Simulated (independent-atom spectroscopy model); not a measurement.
# TaBRu: ion backscattering

Material: TaBRu, density 13.563 g/cm³ (from a DFT-relaxed cell). Simulated ion backscattering from a thin film (Rutherford cross sections with L'Ecuyer screening, mean atomic weights, no energy loss or resonances); ideal resolution, and atoms about as light as the ion give no peak.

Input settings:

```yaml
task: "rbs"
elements: ["Ta", "B", "Ru"]
counts: [1, 1, 1]
density: 13.563   # g/cm^3
ion: "Li"
ion_energy: 3.0   # MeV
scattering_angle: 170   # deg
```

Conditions: 3 MeV ⁷Li ions, scattering angle 170°.

```
energy (keV)  assignment  relative intensity  kinematic factor  cross section (b/sr)
         139           B                0.16            0.0462                0.0112
        2276          Ru                36.4            0.7588                  2.50
        2572          Ta               100.0            0.8573                  6.88
```
